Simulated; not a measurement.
P$_{2}$W in space group Cmc2_1 (No. 36; P on 4a, P on 4a, W on 4a) at seven volumes, plane-wave PAW PBEsol, shape and atoms relaxed at each. One row is withheld.

```csv
V (Å³/atom),P (GPa)
13.176,22.87
13.610,14.13
14.044,6.55
14.479,0.00
14.913,-5.63
15.348,-10.46
15.782,?
```

Q: Fit the shown pressures and predict the withheld one.

A: P = (3/2)B₀(x^(7/2) − x^(5/2))[1 + (3/4)(B′ − 4)(x − 1)] with x = (V₀/V)^(2/3). Least squares on the six rows gives V₀ = 14.480 Å³/atom, B₀ = 202 GPa, B′ = 3.91. At V = 15.782, x = 0.9442 and P = -14.70 GPa. The run itself gave -14.56 GPa.

The first step of the workflow began from a Materials Project structure, measured or hypothetical; the Crystallography Open Database files this formula in space group No. 36, but the cells were not matched. Its standing as an ambient phase is unchecked. The cell was relaxed with PBEsol under the symmetry of its start; of distortions, only those at the zone centre were tested. No spin polarisation was allowed. Scalar-relativistic: spin–orbit coupling is off unless named, which matters more the heavier the elements.

Potentials: the earlier of the program's two PAW sets. The files were generated under PBE; for other functionals the program regenerates the frozen cores, and for LDA and PBEsol the local potential too.
